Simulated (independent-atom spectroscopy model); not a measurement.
# Angle-resolved photoemission from 27 nm GaP on Al₂O₃

Calculated: angle-resolved photoelectron peak ratio of a uniform film on a substrate, with effective attenuation lengths from TPP-2M inelastic mean free paths (nominal band gaps) corrected for elastic scattering by the single-scattering albedo, Dirac-Hartree-Slater cross sections, magic-angle geometry in the dipole approximation. Angles are from the surface normal. Film GaP (3.84 g/cm³) on Al₂O₃ (3.95 g/cm³), photon energy 9251.7 eV, peaks P 1s (film) and Al 1s (substrate).

Attenuation lengths: 10.9 nm for the film peak in the film, 11.6 nm for the substrate peak in the film and 12.7 nm in the substrate.

The ratio is R = R∞·[1 − exp(−d/(L_f cos θ))]/exp(−d/(L_s cos θ)), with L_f and L_s the first two lengths and R∞ = 0.7412 the ratio of the bulk signals, which holds the third.

| emission angle (°) | film/substrate ratio |
| --- | --- |
| 0 | 6.90 |
| 10 | 7.18 |
| 20 | 8.11 |
| 30 | 10.2 |
| 40 | 14.7 |
| 45 | 19.1 |
| 50 | 26.7 |
| 55 | 41.6 |
